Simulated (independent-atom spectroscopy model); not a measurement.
# X-ray reflectivity of PbS / GaP / MgO

Calculated: specular X-ray reflectivity by Parratt recursion with Névot-Croce roughness and Henke factors; no beam divergence or background; θ is the grazing angle of incidence, not 2θ. Photon energy 10000 eV; layers from the top.

```
layer  density (g/cm³)  thickness (nm)  roughness of its top (nm)
  PbS             7.55            6.44                       0.83
  GaP             4.01              14                       0.61
  MgO             3.58       substrate                       0.52
```

(θ (°), log₁₀ R): (0.090, -0.02), (0.130, -0.03), (0.170, -0.05), (0.210, -0.09), (0.250, -0.40), (0.290, -0.61), (0.330, -0.86), (0.370, -1.10), (0.410, -1.35), (0.450, -1.66), (0.490, -2.02), (0.530, -2.40), (0.570, -2.83), (0.610, -3.31), (0.650, -3.50), (0.690, -3.31), (0.730, -3.21), (0.770, -3.21), (0.810, -3.24), (0.850, -3.30), (0.890, -3.41), (0.930, -3.60), (0.970, -3.85), (1.010, -4.14), (1.050, -4.47), (1.090, -4.95), (1.130, -5.93), (1.170, -5.83), (1.210, -5.27), (1.250, -5.10), (1.290, -5.04), (1.330, -5.01), (1.370, -5.02), (1.410, -5.11), (1.450, -5.30), (1.490, -5.53), (1.530, -5.78), (1.570, -6.04), (1.610, -6.39), (1.650, -6.86), (1.690, -7.13), (1.730, -7.03), (1.770, -6.93), (1.810, -6.83), (1.850, -6.73), (1.890, -6.72), (1.930, -6.82), (1.970, -7.01), (2.010, -7.22), (2.050, -7.39), (2.090, -7.52), (2.130, -7.69), (2.170, -7.90), (2.210, -8.15), (2.250, -8.37), (2.290, -8.46), (2.330, -8.42), (2.370, -8.37), (2.410, -8.41), (2.450, -8.56)

The reflectivity stays below one half from 0.25° on. Away from its ends the grid shows 4 minima deeper than 0.02 in log₁₀ R, and log₁₀ R is -8.6 at 2.45°.
